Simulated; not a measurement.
B2O3 in space group P3_121 (No. 152; B on 6c, O on 6c, O on 3a) under volume change, plane-wave PAW r²SCAN, shape and atoms relaxed at each volume.

```tsv
V (Å³/atom)	E − E(relaxed) (meV/atom)	P (GPa)	gap on the k-mesh (eV)
8.312	13.1	5.79	7.54
8.586	…	…	…
8.860	…	…	…
9.134	0.0	0.00	7.36
9.408	1.0	-1.12	7.29
9.682	3.7	-1.96	7.22
9.956	7.6	-2.55	7.16
```

Question: Some entries are withheld; supply them.

Answer: 
- 8.860, E − E(relaxed) (meV/atom): 1.2
- 8.860, P (GPa): 1.48
- 8.860, gap on the k-mesh (eV): 7.42
- 8.586, E − E(relaxed) (meV/atom): 5.3
- 8.586, P (GPa): 3.38
- 8.586, gap on the k-mesh (eV): 7.49

Question: What does a third-order Birch–Murnaghan fit give for V₀, B₀ and B′?

Answer: V₀ = 9.14 Å³/atom, B₀ = 42.5 GPa, B′ = 8.0.

Question: How does the gap respond to pressure near equilibrium?

Answer: dE_g/d ln V ≈ -2.1 eV, so dE_g/dP = −(dE_g/d ln V)/B₀ ≈ 51 meV/GPa (for the gap sampled on this mesh).

The workflow started from a Materials Project entry (that database holds measured and hypothetical structures alike); the Crystallography Open Database files this formula in space group No. 152, but the cells were not matched. Its standing as an ambient phase is unchecked. Symmetry was held in the r²SCAN relaxation; phonons on a q-mesh show no instability.

Potentials: the earlier of the program's two PAW sets. The files were generated under PBE; for other functionals the program regenerates the frozen cores, and for LDA and PBEsol the local potential too.
